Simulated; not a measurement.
Au₂Ir:
```yaml
crystal:
  lattice:
    - [4.57092, 0.00000, 0.00000]
    - [-2.28546, 3.95853, 0.00000]
    - [0.00000, 0.00000, 26.00000]
  atoms:
    - { symbol: Au, position: [0.33333, 0.66667, 0.50000] }
    - { symbol: Au, position: [0.66667, 0.33333, 0.50000] }
    - { symbol: Ir, position: [0.00000, 0.00000, 0.50000] }
```
The layer is periodic in x and y and isolated along z.

Relaxed with r²SCAN+D4.

Task: Tabulate the total density of states from r²SCAN+D4 (plane waves, PAW).

Result: States/eV per cell of 3 atoms, means over 0.25 eV bins, energy of the bin centre from the Fermi level.

```csv
E (eV),total
-7.85,0.51
-7.60,0.54
-7.35,0.59
-7.10,3.34
-6.85,2.57
-6.60,4.66
-6.35,2.80
-6.10,2.40
-5.85,2.58
-5.60,1.56
-5.35,0.89
-5.10,0.64
-4.85,6.68
-4.60,9.21
-4.35,8.56
-4.10,2.61
-3.85,2.49
-3.60,3.80
-3.35,6.50
-3.10,7.19
-2.85,7.46
-2.60,8.14
-2.35,2.49
-2.10,4.06
-1.85,3.51
-1.60,1.64
-1.35,0.74
-1.10,1.09
-0.85,5.41
-0.60,3.00
-0.35,1.89
-0.10,16.11
0.15,1.39
0.40,1.65
0.65,1.49
0.90,0.82
1.15,0.70
1.40,0.70
1.65,0.85
1.90,0.89
2.15,0.96
2.40,1.09
2.65,1.08
2.90,1.06
3.15,1.12
3.40,0.88
3.65,1.01
3.90,0.90
4.15,1.14
4.40,1.03
4.65,1.03
```

Space group P6/mmm. The layer was typed in or built on a layer type; whether it exists free-standing was not checked. It is flat by the symmetry kept. The r²SCAN+D4 relaxation kept the symmetry of its start; its stability against distortions is not shown here. The run is not spin-polarised. The pairwise dispersion correction was not fitted to metals. Spin–orbit coupling is left out wherever it is not named.

Potentials: the later of the program's two PAW sets.
